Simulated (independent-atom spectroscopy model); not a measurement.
# Tl₃VSe₄: microprobe k-ratios

Material: Tl₃VSe₄, density 6.757 g/cm³ (from a DFT-relaxed cell). k-ratios are calculated against notional pure-element standards by Monte Carlo with 8000 tracks; absorption is included, secondary fluorescence is not, and H to Be give no line.

Beam 25 keV at normal incidence, take-off angle 52.5°.

```
 line  mass share (%)  k-ratio  k / mass fraction  escaping fraction  mean depth (nm)
Tl Mα            62.6    0.502               0.80               0.54              630
 V Kα             5.2   0.0481               0.93               0.78              570
Se Lα            32.2    0.227               0.70               0.39              650
```

Run: 1.1 s of CPU time on 1 thread of Intel(R) Xeon(R) Processor @ 2.60GHz (shared host), peak memory 0.87 GiB. The time includes the standards where they had not yet been cached.
